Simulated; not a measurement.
## How much do the gradients of PbO depend on the method?

Cell: an entry of the Crystallography Open Database (COD) whose atoms were relaxed with PBE, the cell held.

```cif
data_structure
_symmetry_space_group_name_H-M 'P 1'
_symmetry_Int_Tables_number 1
_cell_length_a 3.9744
_cell_length_b 3.9744
_cell_length_c 5.0220
_cell_angle_alpha 90.000
_cell_angle_beta 90.000
_cell_angle_gamma 90.000
_cell_volume 79.33
loop_
_atom_site_label
_atom_site_type_symbol
_atom_site_fract_x
_atom_site_fract_y
_atom_site_fract_z
_atom_site_occupancy
Pb1 Pb 0.00000 0.50000 0.24027 1
Pb2 Pb 0.50000 0.00000 0.75973 1
O3 O 0.00000 0.00000 0.00000 1
O4 O 0.50000 0.50000 0.00000 1
```

Sites (sets of like atoms) are named by element and the number of their first atom in this list.

First run. Level of theory: DFT, PBE, plane waves and PAW, scalar-relativistic, 420 eV cutoff, Γ-centred 8×8×7 k-points, Fermi–Dirac smearing 0.01 eV.

```json
{"site": "Pb", "atom": "1", "V_zz (10²¹ V/m²)": "-23.5", "η": "0.00"}
{"site": "O", "atom": "3", "V_zz (10²¹ V/m²)": "0.21", "η": "0.00"}
```

Second run. The same atoms and settings, except that the functional is r2SCAN and the cutoff is 500 eV.

Problem. Given the first result, estimate the second.

Solution. 

```
site  atom   V_zz     η  change of V_zz
  Pb     1  -26.2  0.00           -2.73
   O     3   0.27  0.00           +0.06
```

The largest change of V_zz is on Pb, from -23.5 to -26.2. In per cent, |V_zz| changes by +12 on Pb (all sites that start above 0.5).

For the first run: Spin–orbit coupling is left out, which by the program's warning shifts gradients at and beside heavy atoms such as Pb by some per cent, and by up to a factor of two.
For the second run: The largest force is 0.4 eV/Å, so the atoms aren't at the calculated equilibrium and relaxing them would move these values. Spin–orbit coupling is left out, which by the program's warning shifts gradients at and beside heavy atoms such as Pb by some per cent, and by up to a factor of two.

Of two timed runs behind this (inputs of 4 atoms), the shorter took 40 s of wall time and the longer 45 s, on one thread of Arm Neoverse N1. Launch command: `dft run input.yaml --threads 1 --pin off --max-ram 3072MiB --backend cpu --events-out ev --progress --plain --runs-dir out`. The hosts were shared, and the program was a development build.
